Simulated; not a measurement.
A run. Input:

Input:
```yaml
crystal:
  lattice:
    - [2.7559759406, 0.0, 0.0]
    - [-1.3779879703, 2.3867451768, 0.0]
    - [0.0, 0.0, 4.4592407458]
  atoms:
    - { symbol: Re, position: [0.3333333333, 0.6666666667, 0.75] }
    - { symbol: Re, position: [0.6666666667, 0.3333333333, 0.25] }
kpoints:
  mp_grid: { grid: [17, 17, 9] }
basis: { xc_grid: 2 }
hamiltonian:
  xc: pbe
  dispersion: d3bj
  pseudopotentials: { kind: paw }
scf:
  occupations: { method: gaussian, width: 0.1 }
relax:
  f_tol: 0.01
  max_steps: 60
  cell: { stress_tol: 0.015 }
output: { eigenvalues: true }
```

Output (shortened):

```
Pseudopotential: Re, paw, valence charge 15
Functional definition: PBE
Crystal: 2 atoms, lattice volume = 29.332 Å³
Basis set: ecut = 420 eV, 573 PW (Γ), exchange–correlation on 40×40×60 points (8 copies of the dense FFT grid, shifted against one another)
Bands: 19, of which v1, the nominal top of the filled ones, is band 15 counted from 1 (14 counted from 0)
Symmetry: 24 space group operations
Space group: P63/mmc (ITA 194), of the structure as read, at distance tolerance 3.1e-5 Å
k-points: 165 of 2601
SCF iter   1: F=—  HF=-21737.458338 eV  |F-HF|=—  |Δ(HF+E_count)|=         —  Δρ=7.88e-3  dr2=6.27e-3  ethr=1.77e-3  ⟨swp⟩=5.2  Hψ=13981  notcnv=0
preconditioner: auto → none
SCF iter   2: F=—  HF=-21737.460778 eV  |F-HF|=—  |Δ(HF+E_count)|=   2.44e-3  Δρ=4.72e-3  dr2=2.38e-3  ethr=2.09e-5  ⟨swp⟩=1.4  Hψ=4755  notcnv=0
SCF iter   3: F=—  HF=-21737.461856 eV  |F-HF|=—  |Δ(HF+E_count)|=   1.08e-3  Δρ=2.52e-4  dr2=6.04e-6  ethr=7.95e-6  ⟨swp⟩=2.4  Hψ=4228  notcnv=0
SCF iter   4: F=—  HF=-21737.461818 eV  |F-HF|=—  |Δ(HF+E_count)|=   3.79e-5  Δρ=5.99e-5  dr2=6.16e-7  ethr=2.01e-8  ⟨swp⟩=2.0  Hψ=5239  notcnv=0
iter 5 did not close the SCF: its close was put off for the readings that it lacked (scf_convergence_deferred on its scf_iter line)
SCF iter   5: F=-21737.461817 eV  HF=-21737.461817 eV  |F-HF|=3.33e-9  |Δ(HF+E_count)|=   1.37e-7  Δρ=1.06e-5  dr2=1.69e-8  ethr=2.05e-9  ⟨swp⟩=2.0  Hψ=5120  notcnv=0
SCF iter   6: F=-21737.461818 eV  HF=-21737.461818 eV  |F-HF|=5.09e-11  |Δ(HF+E_count)|=  3.20e-10  Δρ=2.72e-6  dr2=6.12e-10  ethr=5.62e-11  ⟨swp⟩=2.2  Hψ=10332  notcnv=0
SCF 1 converged in 6 iterations: F = -21737.461818 eV  dr2 = 6.12e-10
relax step   1: F+E_penalty+E_count = -21737.46181750 eV  Δ(F+E_penalty+E_count) = +0.000e0 eV  max|allowed force component| = 7.401e-17 eV/Å  Δτ_max = 0.0000 Å  P = -0.057 GPa  Ω = 29.332 Å³  (6 SCF iters, dr2 threshold 1.00e-7 eV, accepted)
Crystal: 2 atoms, lattice volume = 29.320 Å³
iter 1 solved again at ethr=2.51e-7 eV; its pass at ethr=3.10e-3 eV (dr2=7.53e-5 eV) is discarded
SCF iter   1: F=—  HF=-21737.461816 eV  |F-HF|=—  |Δ(HF+E_count)|=         —  Δρ=7.66e-4  dr2=1.28e-4  ethr=2.51e-7  ⟨swp⟩=2.7  Hψ=16343  notcnv=0
preconditioner: auto → none
SCF iter   2: F=—  HF=-21737.461728 eV  |F-HF|=—  |Δ(HF+E_count)|=   8.86e-5  Δρ=2.31e-4  dr2=6.78e-6  ethr=2.51e-7  ⟨swp⟩=2.3  Hψ=4801  notcnv=0
SCF iter   3: F=—  HF=-21737.461726 eV  |F-HF|=—  |Δ(HF+E_count)|=   1.64e-6  Δρ=6.30e-5  dr2=3.18e-7  ethr=2.23e-8  ⟨swp⟩=2.3  Hψ=3895  notcnv=0
iter 4 did not close the SCF: its close was put off for the readings that it lacked (scf_convergence_deferred on its scf_iter line)
SCF iter   4: F=-21737.461726 eV  HF=-21737.461726 eV  |F-HF|=2.48e-9  |Δ(HF+E_count)|=   7.79e-9  Δρ=4.13e-6  dr2=3.61e-9  ethr=1.05e-9  ⟨swp⟩=1.4  Hψ=3475  notcnv=0
iter 5 did not close the SCF: its close was put off for the readings that it lacked (scf_convergence_deferred on its scf_iter line)
SCF iter   5: F=-21737.461726 eV  HF=-21737.461726 eV  |F-HF|=2.91e-11  |Δ(HF+E_count)|=   1.47e-9  Δρ=7.58e-7  dr2=8.19e-11  ethr=1.19e-11  ⟨swp⟩=2.1  Hψ=5367  notcnv=0
SCF iter   6: F=-21737.461726 eV  HF=-21737.461726 eV  |F-HF|=3.64e-12  |Δ(HF+E_count)|=    0.00e0  Δρ=1.73e-7  dr2=1.89e-12  ethr=1.00e-12  ⟨swp⟩=1.0  Hψ=6931  notcnv=0
SCF 2 converged in 6 iterations: F = -21737.461726 eV  dr2 = 1.89e-12
relax step   2: F+E_penalty+E_count = -21737.46172594 eV  Δ(F+E_penalty+E_count) = +9.156e-5 eV  max|allowed force component| = 7.633e-17 eV/Å  Δτ_max = 0.0000 Å  P = +0.100 GPa  Ω = 29.320 Å³  energy of the carried Pulay correction = +1.360e-5 eV  (6 SCF …
Crystal: 2 atoms, lattice volume = 29.328 Å³
iter 1 solved again at ethr=9.06e-8 eV; its pass at ethr=3.10e-3 eV (dr2=2.72e-5 eV) is discarded
SCF iter   1: F=—  HF=-21737.461969 eV  |F-HF|=—  |Δ(HF+E_count)|=         —  Δρ=4.55e-4  dr2=4.51e-5  ethr=9.06e-8  ⟨swp⟩=2.7  Hψ=15921  notcnv=0
preconditioner: auto → none
SCF iter   2: F=—  HF=-21737.461911 eV  |F-HF|=—  |Δ(HF+E_count)|=   5.78e-5  Δρ=1.38e-4  dr2=2.39e-6  ethr=9.06e-8  ⟨swp⟩=2.3  Hψ=4817  notcnv=0
SCF iter   3: F=—  HF=-21737.461912 eV  |F-HF|=—  |Δ(HF+E_count)|=   6.68e-7  Δρ=3.77e-5  dr2=1.14e-7  ethr=7.98e-9  ⟨swp⟩=2.3  Hψ=3915  notcnv=0
SCF iter   4: F=—  HF=-21737.461912 eV  |F-HF|=—  |Δ(HF+E_count)|=   2.46e-9  Δρ=2.75e-6  dr2=1.61e-9  ethr=3.80e-10  ⟨swp⟩=1.4  Hψ=3646  notcnv=0
SCF iter   5: F=—  HF=-21737.461912 eV  |F-HF|=—  |Δ(HF+E_count)|=  6.48e-10  Δρ=4.93e-7  dr2=3.76e-11  ethr=5.37e-12  ⟨swp⟩=2.1  Hψ=5324  notcnv=0
SCF iter   6: F=-21737.461912 eV  HF=-21737.461912 eV  |F-HF|=3.64e-12  |Δ(HF+E_count)|=  2.55e-11  Δρ=1.07e-7  dr2=7.38e-13  ethr=1.00e-12  ⟨swp⟩=5.0  Hψ=12485  notcnv=0
SCF 3 converged in 6 iterations: F = -21737.461912 eV  dr2 = 7.38e-13
relax step   3: F+E_penalty+E_count = -21737.46191215 eV  Δ(F+E_penalty+E_count) = -9.465e-5 eV  max|allowed force component| = 7.401e-17 eV/Å  Δτ_max = 0.0000 Å  P = -0.005 GPa  Ω = 29.328 Å³  energy of the carried Pulay correction = +4.766e-6 eV  (6 SCF iters, accepted)
Crystal: 2 atoms, lattice volume = 29.328 Å³
iter 1 solved again at ethr=1.66e-8 eV; its pass at ethr=3.10e-3 eV (dr2=4.97e-6 eV) is discarded
SCF iter   1: F=—  HF=-21737.461948 eV  |F-HF|=—  |Δ(HF+E_count)|=         —  Δρ=5.13e-6  dr2=9.82e-10  ethr=1.66e-8  ⟨swp⟩=3.6  Hψ=22520  notcnv=0
preconditioner: auto → none
SCF iter   2: F=—  HF=-21737.461907 eV  |F-HF|=—  |Δ(HF+E_count)|=   4.05e-5  Δρ=2.63e-6  dr2=2.42e-10  ethr=3.27e-12  ⟨swp⟩=2.8  Hψ=6323  notcnv=0
SCF iter   3: F=—  HF=-21737.461907 eV  |F-HF|=—  |Δ(HF+E_count)|=  2.22e-10  Δρ=4.71e-7  dr2=1.05e-11  ethr=1.00e-12  ⟨swp⟩=2.4  Hψ=4282  notcnv=0
iter 4 did not close the SCF: its close was put off for the readings that it lacked (scf_convergence_deferred on its scf_iter line)
SCF iter   4: F=-21737.461907 eV  HF=-21737.461907 eV  |F-HF|=7.28e-12  |Δ(HF+E_count)|=  3.64e-12  Δρ=6.92e-8  dr2=4.69e-13  ethr=1.00e-12  ⟨swp⟩=1.0  Hψ=3135  notcnv=0
iter 5 did not close the SCF: its close was put off for the readings that it lacked (scf_convergence_deferred on its scf_iter line)
SCF iter   5: F=-21737.461907 eV  HF=-21737.461907 eV  |F-HF|=3.64e-12  |Δ(HF+E_count)|=  1.46e-11  Δρ=1.92e-8  dr2=3.74e-14  ethr=1.00e-12  ⟨swp⟩=1.0  Hψ=3135  notcnv=0
iter 6 did not close the SCF: its close was put off for the readings that it lacked (scf_convergence_deferred on its scf_iter line)
SCF iter   6: F=-21737.461907 eV  HF=-21737.461907 eV  |F-HF|=7.28e-12  |Δ(HF+E_count)|=  1.09e-11  Δρ=3.34e-9  dr2=2.26e-15  ethr=1.00e-12  ⟨swp⟩=1.0  Hψ=3135  notcnv=0
iter 7 did not close the SCF: its close was put off for the readings that it lacked (scf_convergence_deferred on its scf_iter line)
SCF iter   7: F=-21737.461907 eV  HF=-21737.461907 eV  |F-HF|=1.09e-11  |Δ(HF+E_count)|=  3.64e-12  Δρ=4.68e-10  dr2=1.89e-17  ethr=1.00e-12  ⟨swp⟩=1.0  Hψ=3135  notcnv=0
SCF iter   8: F=-21737.461907 eV  HF=-21737.461907 eV  |F-HF|=7.28e-12  |Δ(HF+E_count)|=    0.00e0  Δρ=1.46e-10  dr2=5.72e-18  ethr=1.00e-12  ⟨swp⟩=1.7  Hψ=7234  notcnv=0
SCF 4 converged in 8 iterations: F = -21737.461907 eV  dr2 = 5.72e-18
relax step   4: F+E_penalty+E_count = -21737.46190708 eV  Δ(F+E_penalty+E_count) = +5.074e-6 eV  max|allowed force component| = 7.401e-17 eV/Å  Δτ_max = 0.0000 Å  P = -0.005 GPa  Ω = 29.328 Å³  stress off target by 8.48e-3 GPa  SCF on the basis re-selected at …
basis re-selected at this cell: Δ(F+E_penalty+E_count) = +5.074e-6 eV, ΔP = +0.000 GPa vs the last step
the relaxation is at rest under the 24 symmetry operations that the run kept from its start: a minimum is not shown …
SCF converged after 8 iterations
Stability not checked: this state was not tested for a lower state beside it, because too few of the mixer's solves of this state at the end of the SCF gave a …
Free energy (F): -21737.461907 eV
Harris-Foulkes:  -21737.461907 eV  (|F-HF|=7.28e-12)
Internal energy: -21737.454678 eV  (E = F + TS)
E sigma→0 (E₀):  -21737.458292 eV
Entropy (-TS):   -0.007229 eV (-3.615 meV/atom)
Fermi energy:    24.077796 eV
--- Per-component energies (eV) ---
  E_band       = -140.279204
  E_kinetic    = 1083.629558
  E_local      = -1509.297745  (includes V_loc(G=0)·N_el)
  E_nonlocal   = 96.734550
  E_hartree    = 542.295871
  E_xc         = -808.583594
  E_vxc        = -608.975684  (∫ρ·V_xc dr)
  E_paw        = -17317.981172  (= ΣΔE_a)
  E_vpaw       = -286.961476  (= ΣTr[D̂ρ^β])
  E_aug_tail   = -0.000149  (compensation charges beyond the density's cutoff)
  E_ewald      = -3822.936250
  E_disp       = -1.315747  (pairwise vdW)
  E_smearing   = -0.007229  (= −TS)
  E_closure    = 0.000000  (closes the sum)
  Σ components = -21737.461907   (vs F -21737.461907, Δ=0.00e0)
  [band-id]    e_kinetic+e_local+e_nonlocal+2·e_hartree+e_vxc+e_vpaw+e_augmentation_tail = -140.279204   (vs E_band -140.279204, Δ=9.89e-8)
--- Forces (eV/Å), atoms counted from 1 ---
  atom   1  Re     0.00000000     0.00000000     0.00000000
  atom   2  Re     0.00000000     0.00000000     0.00000000
  max |Σ_I F_I| component: 9.25e-18 eV/Å
--- Stress (GPa, compression-positive) ---
       -0.008478       0.000000       0.000000
        0.000000      -0.008478       0.000000
        0.000000       0.000000       0.002703
  P = ⅓ Tr σ = -0.0048 GPa (-0.048 kbar)
--- Band table (eV; the first three rows and the last of 165) ---
  k-point 0: bands = ["-55.6889", "-55.5636", "-18.2208", "-17.1517", "-17.1517", "-16.9744", "-16.9744", "-16.9535", "14.2016", "17.4338", "22.4986", "22.4998", "22.4998", "23.3423", "23.3423", "24.2802", "24.2802", "24.7000", "27.4752"]
  k-point 1: bands = ["-55.6851", "-55.5674", "-18.1851", "-17.1465", "-17.1465", "-16.9944", "-16.9798", "-16.9798", "14.3511", "17.4430", "22.4092", "22.4262", "22.4262", "23.2483", "23.2483", "24.2787", "24.4906", "24.4906", "27.4934"]
  k-point 2: bands = ["-55.6743", "-55.5783", "-18.0812", "-17.1312", "-17.1312", "-17.1112", "-16.9953", "-16.9953", "14.7821", "17.4349", "22.1729", "22.3022", "22.3022", "23.0114", "23.0114", "23.3271", "25.0100", "25.0100", "27.4838"]
  k-point 164: bands = ["-55.5421", "-55.5406", "-17.9746", "-17.9648", "-17.7169", "-17.6526", "-17.1957", "-17.1839", "19.3448", "19.4877", "20.3001", "20.5187", "21.8920", "21.9438", "24.0183", "24.4150", "27.4456", "27.5757", "32.9635"]
--- Relaxed structure (3 steps of the walk, 2 accepted, 1 SCFs on fresh bases) ---
  F+E_penalty+E_count = -21737.46190708 eV   max|allowed force component| = 7.401e-17 eV/Å   (the final SCF, on the basis selected at the relaxed cell)
  cell:  # Å, volume = 29.3279 Å³
    - [2.7574272284931025, 0.0, 0.0]
    - [-1.3787136142465513, 2.388002028961945, 0.0]
    - [0.0, 0.0, 4.453917938408258]
  atoms:
    - { symbol: Re, position: [0.33333333333333337, 0.6666666666666667, 0.75] }
    - { symbol: Re, position: [0.6666666666666667, 0.33333333333333337, 0.25] }
```

Cost: about 18 core-seconds (a rough figure) on shared cores.

Space group P6_3/mmc (hcp (Mg type)). The cell was relaxed with PBE+D3(BJ) under the symmetry of its start. No spin polarisation was allowed. The pairwise dispersion correction was not fitted to metals. Spin–orbit coupling is left out wherever it is not named.

Potentials: the later of the program's two PAW sets.

The program is a plane-wave DFT code.
